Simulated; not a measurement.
# Energy landscape near a Rb$_{3}$Pt structure

Method: DFT PBE, scalar-relativistic, plane waves, PAW.

Plane waves to 420 eV, a k mesh through Γ of 8×8×8 on the computed 4-atom cell and Gaussian smearing (0.10 eV); no spin polarisation.

Reference cell:

```
Rb Pt
1.0
     5.49879    0.00000    0.00000
     0.00000    5.49879    0.00000
     0.00000    0.00000    5.49879
Rb Pt
3 1
Direct
  0.00000 0.00000 0.50000
  0.00000 0.50000 0.00000
  0.50000 0.00000 0.00000
  0.50000 0.50000 0.50000
```

Each variant moves atoms of this cell by the vectors given, if any (Å), and then applies a symmetric strain (tensor components, Cartesian axes). The reference cell isn't relaxed at this level. Energies are per atom at zero smearing, counted from the lowest variant. Pressure is positive in compression.

1. strain (xx yy zz yz xz xy, %) 0.08 0.08 0.08 0.00 0.00 0.00
2. strain (xx yy zz yz xz xy, %) -3.88 -3.88 -3.88 0.00 0.00 0.00
3. strain (xx yy zz yz xz xy, %) -1.79 -1.79 -1.79 0.00 0.00 0.00
4. strain (xx yy zz yz xz xy, %) 0.20 0.20 0.20 0.00 0.00 0.00
5. strain (xx yy zz yz xz xy, %) -2.66 -2.66 -2.66 0.00 0.00 0.00
6. strain (xx yy zz yz xz xy, %) -3.63 -3.63 -3.63 0.00 0.00 0.00

Q: Order the variants by energy, lowest first.

A: 1 (0.0 meV/atom), 4 (0.2 meV/atom), 3 (1.8 meV/atom), 5 (5.6 meV/atom), 6 (12.4 meV/atom), 2 (14.7 meV/atom). Neighbours within 1 meV/atom are level.

Q: Order them by pressure, highest first.

A: 2 (1.29 GPa), 6 (1.17 GPa), 5 (0.76 GPa), 3 (0.43 GPa), 1 (-0.15 GPa), 4 (-0.18 GPa).

Spin–orbit coupling is left out, which can shift energies with elements as heavy as these.

Cost: 6 timed runs behind this (PBE single point; inputs of 4 atoms) took 16 to 31 s of wall time each (median 22 s), on one thread (processor not recorded). Launch command: `dft run input.yaml --threads 1 --pin off --max-ram 1331MiB --backend cpu --events-out ev --progress --plain --runs-dir out`. The program was a development build.
